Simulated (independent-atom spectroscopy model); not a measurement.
Calculated: angle-resolved photoelectron peak ratio of a uniform film on a substrate, with effective attenuation lengths from TPP-2M inelastic mean free paths (nominal band gaps) corrected for elastic scattering by the single-scattering albedo, Dirac-Hartree-Slater cross sections, magic-angle geometry in the dipole approximation. Angles are from the surface normal. Film Zr (6.01 g/cm³) on Si (2.33 g/cm³), photon energy 5414.7 eV, peaks Zr 2p3/2 (film) and Si 1s (substrate).

Attenuation lengths: 4.95 nm for the film peak in the film, 5.48 nm for the substrate peak in the film and 6.42 nm in the substrate.

Problem. The model is R = R∞·[1 − exp(−d/(L_f cos θ))]/exp(−d/(L_s cos θ)), with L_f and L_s the lengths of the film and substrate peaks in the film, and R∞ = 1.622 the ratio of the two bulk signals. How thick is the film?

| emission angle (°) | film/substrate ratio |
| --- | --- |
| 0 | 2.80 |
| 10 | 2.87 |
| 20 | 3.08 |
| 30 | 3.51 |
| 40 | 4.31 |
| 45 | 4.96 |
| 50 | 5.91 |
| 55 | 7.39 |

Solution. d = 5.3 nm. At normal emission 1 − exp(−d/L_f) = 0.657 and exp(−d/L_s) = 0.380, which gives R ≈ 2.80.
